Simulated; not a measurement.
Pt:
```
CELL_PARAMETERS angstrom
      2.52233     0.00000     0.00000
      0.00000     2.52233     0.00000
      0.00000     0.00000    26.00000
ATOMIC_POSITIONS crystal
  Pt 0.00000 0.00000 0.50000
```
Free-standing layer in the xy plane with vacuum along z and no interaction between images.

Relaxed with PBE.

### Question
All from PBE (plane waves, PAW), unless another level is named. Give the electronic character.

### Answer
metallic.

### Question
What about the gap with spin–orbit coupling?

### Answer
none.

### Question
Give the work function.

### Answer
6.20 eV.

Space group P4/mmm (flat square-type). The layer was typed in or built on a layer type; whether it exists free-standing was not checked. It is flat by the symmetry kept. Symmetry was held in the PBE relaxation; whether a distortion lowers the energy is not shown. The workflow began spin-polarised and lost its moments. The cell computed holds one atom, so no antiferromagnetic order was within reach. Spin–orbit coupling is left out wherever it is not named.

Potentials: the later of the program's two PAW sets.
